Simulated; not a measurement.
Values for one crystal, relaxed and computed with r²SCAN (plane waves, PAW); other levels are named.

| Item | Value |
|---|---|
| Volume per atom | 27.19 Å³ |
| Electronic character | metallic (no gap) |
| Formation energy from the elements (no fitted shifts) | -0.56 eV/atom |
| Density of states at the Fermi level | 0.68 states/eV per atom (mean over ±0.08 eV) |

Question: Which compound is it?
A) Ga3Co, P4_2/mnm (Ga on 4c, Ga on 8j, Co on 4g)
B) CoSn2, I4/mcm (Sn on 8h, Co on 4a)
C) Fe3Pt, P4/mmm (Pt on 1d, Fe on 1b, Fe on 2f)
D) GdIn, CsCl type

Answer: D, GdIn, CsCl type

The ideal CsCl type is cubic, Pm-3m; the cell computed is very slightly tetragonal, P4/mmm (a = 3.790 Å, c = 3.785 Å). The workflow started from an entry of the Crystallography Open Database (COD), which files this formula under 2 space groups. Its standing as an ambient phase is unchecked. Symmetry was held in the r²SCAN relaxation; its stability against distortions is not shown here. Spin order of the final state: ferromagnetic, the only order run, not a proven ground state. The cell computed holds one magnetic atom, so no antiferromagnetic order was within reach. Caveat: open 4f shells can settle in a state that is not the lowest. Other orbital occupations within this spin state were not tried. No Hubbard U is applied. The references are the lowest solids computed at this level, not always the standard phases. Scalar-relativistic: spin–orbit coupling is off unless named, which matters more the heavier the elements.

Potentials: the later of the program's two PAW sets.
